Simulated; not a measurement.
NaBi:
```
NaBi
1.0
    3.42224     0.00000     0.00000
    0.00000     3.42224     0.00000
    0.00000     0.00000     4.95754
Na Bi
1 1
Direct
  0.50000   0.50000   0.50000
  0.00000   0.00000   0.00000
```

Relaxed with PBE. Special points in fractions of this cell's reciprocal vectors: Γ (0.000, 0.000, 0.000); X (0.000, 0.500, 0.000); M (0.500, 0.500, 0.000); Z (0.000, 0.000, 0.500); R (0.000, 0.500, 0.500); A (0.500, 0.500, 0.500).

### Question
List the band energies nearest the Fermi level at these points for PBE (plane waves, PAW).

### Answer
In eV from the Fermi level; about four levels below and three above (degenerate sets whole), none deeper than 8.9 eV; points with the same levels are listed once.

| k | below | above |
|---|---|---|
| Γ | -2.00 | 0.36 2.96 2.96 |
| X | -4.19 -0.31 | 2.94 4.46 4.50 |
| M | -8.82 -2.46 -2.46 | 1.50 2.47 5.58 |
| Z | -4.08 | 3.11 3.11 6.01 |
| R | -3.85 -1.96 | 1.35 4.74 8.11 |
| A | -8.72 -2.26 -2.26 -0.10 | 3.08 3.58 3.58 |

Space group P4/mmm (L1₀ or tetragonal B2). The workflow started from a Materials Project entry (that database holds measured and hypothetical structures alike); the Crystallography Open Database copy checked does not list it. With Na and Bi taken as one species the cell has the higher symmetry Fm-3m, so it may be an ordered model of a mixed-site phase. Its standing as an ambient phase is unchecked. The cell was relaxed with PBE under the symmetry of its start; whether a distortion lowers the energy is not shown. Spin–orbit coupling is left out wherever it is not named.

Potentials: the later of the program's two PAW sets.
